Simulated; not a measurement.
Hf2SnC (space group P6_3/mmc)

```xyz
8
Lattice="3.2742 0.0000 0.0000 -1.6371 2.8355 0.0000 0.0000 0.0000 14.2565" Properties=species:S:1:pos:R:3 pbc="T T T"
Hf     0.0000     1.8904     1.2138
Hf     1.6371     0.9452    13.0427
Hf     1.6371     0.9452     8.3421
Hf     0.0000     1.8904     5.9145
Sn     0.0000     1.8904    10.6924
Sn     1.6371     0.9452     3.5641
C      0.0000     0.0000     0.0000
C      0.0000     0.0000     7.1283
```

The slice is a (0001) plane (indices of the conventional cell) through the point (0.667, 0.333, 0.915) (fractional), spanned by u = [110] and v = [1 -1 0] in vectors of this cell: u (3.27 Å) and v (5.67 Å, at 90° to u). It covers one period; positions are fractions (u, v).

These are LDA (plane waves to 420 eV, PAW, scalar-relativistic) values and carry that method's errors. k mesh 16×16×4. These are valence fields of a PAW run, semicore shells included where kept as valence: close to a nucleus they are smooth pseudo fields. Hf2SnC is run without spin polarisation. Hf2SnC was relaxed with its symmetry unable to fall. Spin-orbit coupling is left out, though Hf is heavy. This structure of Hf2SnC comes from the Materials Project and wasn't matched to a measured cell, so whether it has been observed is unchecked.

Three fields on this plane, each scaled to ten steps between its own extremes (0 low, 9 high; the total valence density on a logarithmic scale, the potential cut 8 eV below its top; x marks points blanked near nuclei; v = 0 in the bottom row):

Map A
```
|xxxx9322239xxx|
|xxxx6322236xxx|
|xxx843333348xx|
|98642233322468|
|33212223222123|
|00011223221100|
|00011234321100|
|00013689863100|
|00138xxxxx8310|
|0026xxxxxxx620|
|0139xxxxxxx931|
|1149xxxxxxx941|
|2239xxxxxxx932|
|2236xxxxxxx632|
|33348xxxxx8433|
|33224689864223|
|32221233321222|
|32211000001122|
|43211000001123|
|98631000001368|
|xxx831000138xx|
|xxxx6200026xxx|
|xxxx9310139xxx|
|xxxx9411149xxx|
```

Map B
```
|xxxx0168610xxx|
|xxxx0379730xxx|
|xxx006898600xx|
|00005899985000|
|01357899987531|
|66777777777776|
|98875321235788|
|99740000000479|
|98500xxxxx0058|
|8730xxxxxxx037|
|8610xxxxxxx016|
|7600xxxxxxx006|
|8610xxxxxxx016|
|9730xxxxxxx037|
|98600xxxxx0068|
|99850000000589|
|99875310135789|
|77777766677777|
|12357889887532|
|00004799974000|
|xxx005898500xx|
|xxxx0378730xxx|
|xxxx0168610xxx|
|xxxx0067600xxx|
```

Map C
```
|xxxx3024203xxx|
|xxxx1147411xxx|
|xxx202797202xx|
|43101589851013|
|00013688863100|
|11123344433211|
|33211000001123|
|54100133310014|
|42003xxxxx3002|
|3101xxxxxxx101|
|2104xxxxxxx401|
|3104xxxxxxx401|
|4203xxxxxxx302|
|7411xxxxxxx114|
|97202xxxxx2027|
|98510134310158|
|88631000001368|
|44332111112334|
|00011233321100|
|33100145410013|
|xxx300242003xx|
|xxxx1013101xxx|
|xxxx4012104xxx|
|xxxx4013104xxx|
```

Assign the maps to these fields: electron localisation function (ELF); valence electron density; electrostatic potential energy of an electron, from the cell's mean.

A is the valence electron density; B is the electrostatic potential energy of an electron, from the cell's mean; C is the electron localisation function (ELF).
